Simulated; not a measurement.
V5Si3, in the lowest among the structures calculated here: I4/mcm (No. 140), tI32; a = b = 9.3088 Å, c = 4.6773 Å, α = β = γ = 90.00°; V 16k (0.075, 0.225, 0.000); V 4b (0.000, 0.500, 0.250); Si 8h (0.334, 0.166, 0.000); Si 4a (0.000, 0.000, 0.250). These are PBEsol (plane waves to 420 eV, PAW, scalar-relativistic) values and carry that method's errors. Element references, the lowest calculated here: Si (Fd-3m), V (Im-3m).

Total energies (eV/atom, σ → 0; comparable only within this code, potentials and settings):

```tsv
phase	E (eV/atom)
V5Si3 (I4/mcm)	-2037.008
Si (Fd-3m)	-621.492
V (Im-3m)	-2885.289
V3Si (Pm-3n)	-2319.854
VSi2 (P6₂22)	-1376.684
```

### Question
What is the formation energy of this I4/mcm form of V5Si3 from the elements?

### Answer
E_f = -2037.008 − [5 × (-2885.289) + 3 × (-621.492)] / 8 = -0.64 eV/atom (-5.1 eV per formula unit).

### Question
Is it stable against the other phases calculated?

### Answer
Yes: the most favourable decomposition, V5Si3 → 1.4 V3Si + 0.8 VSi2 (V3Si Pm-3n, VSi2 P6₂22), costs 0.11 eV/atom.

### Question
Over what range of chemical potentials is V5Si3 stable among the phases calculated here? Give the corners of its window as Δμ = μ − μ(element).

### Answer
```tsv
in equilibrium with	Δμ(Si) (eV)	Δμ(V) (eV)
V3Si	-1.3	-0.3
VSi2	-0.5	-0.7
```

At every corner Σ nΔμ equals the formation energy, about -5.1 eV per formula unit; the corners carry the error of several atoms' energies, a few 0.01 eV.

Hull of the energies calculated here, no anion corrections, zero temperature, no zero-point energy; an uncalculated phase could lie lower. Values are rounded to 0.01 eV/atom. The compounds carry no spin polarisation.
